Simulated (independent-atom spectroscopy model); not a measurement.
Calculated: angle-resolved photoelectron peak ratio of a uniform film on a substrate, with effective attenuation lengths from TPP-2M inelastic mean free paths (nominal band gaps) corrected for elastic scattering by the single-scattering albedo, Dirac-Hartree-Slater cross sections, magic-angle geometry in the dipole approximation. Angles are from the surface normal. Film Pd (11.92 g/cm³) on Si (2.33 g/cm³), photon energy 1253.6 eV, peaks Pd 3d5/2 (film) and Si 2s (substrate).

Attenuation lengths: 0.992 nm for the film peak in the film, 1.15 nm for the substrate peak in the film and 2.33 nm in the substrate.

**Question.** The model is R = R∞·[1 − exp(−d/(L_f cos θ))]/exp(−d/(L_s cos θ)), with L_f and L_s the lengths of the film and substrate peaks in the film, and R∞ = 6.301 the ratio of the two bulk signals. How thick is the film?

```
emission angle (°)  film/substrate ratio
                 0                  5.64
                10                  5.75
                20                  6.11
                30                  6.81
                40                  8.04
                45                  9.00
                50                  10.3
                55                  12.3
```

**Answer.** d = 0.68 nm. At normal emission 1 − exp(−d/L_f) = 0.496 and exp(−d/L_s) = 0.555, which gives R ≈ 5.64.
